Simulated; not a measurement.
With plane-wave PAW r²SCAN, MoIr in the orthorhombic phase (Pmma; Mo on 2e, Ir on 2f) relaxes to a = 4.432 Å, b = 2.758 Å, c = 4.821 Å. Mo has 12 nearest neighbours from 2.71 Å (anticuboctahedral); Ir has 12 nearest neighbours from 2.71 Å (anticuboctahedral). Against the elements it lies at -0.34 eV/atom, with no fitted shifts.

Electronic character: metallic (no gap).

The workflow started from a Materials Project entry (that database holds measured and hypothetical structures alike); the Crystallography Open Database files this formula in space group No. 51, but the cells were not matched. Whether it is the stable phase at ambient conditions was not checked. The cell was relaxed with r²SCAN under the symmetry of its start; whether a distortion lowers the energy is not shown. The run is not spin-polarised. Axis ratios of metals converge slowly with the k-mesh, so a and c are less sure than the volume. The references are the lowest solids computed at this level, not always the standard phases. Spin–orbit coupling is left out wherever it is not named.

Potentials: the later of the program's two PAW sets.
